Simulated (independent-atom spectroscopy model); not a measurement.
Simulated ion backscattering from a thin film (Rutherford cross sections with L'Ecuyer screening, mean atomic weights, no energy loss or resonances); ideal resolution, and atoms about as light as the ion give no peak. Conditions: 2 MeV ⁷Li ions, scattering angle 170°.

Q: Which composition gives this spectrum?

```
energy (keV)  relative intensity
         309                 2.6
        1288                12.5
        1378                16.3
        1748               100.0
```

In this model the signal per atom, relative to the largest, is 0.00642 for the peak at 309, 0.125 for the peak at 1288, 0.163 for the peak at 1378, 1.00 for the peak at 1748.

A. Cu₂As₂PbO₈
B. Cu₂As₂PbO₂
C. CuAsPbO₄
D. Cu₂As₂PbO₄

A: C. Assignments: 309 O, 1288 Cu, 1378 As, 1748 Pb. Intensity over signal per atom gives O 2.6/0.00642 ≈ 400, Cu 12.5/0.125 ≈ 100, As 16.3/0.163 ≈ 100, Pb 100.0/1.00 ≈ 100, in the ratio 4 : 1 : 1 : 1.
